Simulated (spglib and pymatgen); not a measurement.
A powder of GdN is cubic.

Simulated powder pattern, Cu Kα, λ = 1.54184 Å (kinematic, ideal powder, no thermal factors, no anomalous dispersion; the 18 strongest lines at most, above 1 %, up to 2θ = 90°):

| 2θ (°) | I/Imax (%) |
|---|---|
| 31.13 | 100 |
| 36.09 | 73 |
| 51.97 | 50 |
| 61.83 | 45 |
| 64.90 | 17 |
| 76.57 | 7.8 |
| 84.94 | 19 |
| 87.69 | 23 |

Question: Assign Miller indices and find the cell.

Answer: With 1/d² = (h² + k² + l²)/a², the values of sin²θ stand in the ratios 3 : 4 : 8 : 11 : 12 : 16 : 19 : 20. Centring F, a = b = c = 4.977 Å, α = β = γ = 90.00°. Lines: 31.13° (111), 36.09° (200), 51.97° (220), 61.83° (311), 64.90° (222), 76.57° (400), 84.94° (331), 87.69° (420). The structure behind the pattern has space group Fm-3m (No. 225); the lines alone need not fix it.

Structure: Materials Project mp-940, relaxed with DFT. By spglib and pymatgen, symprec 0.01 Å.
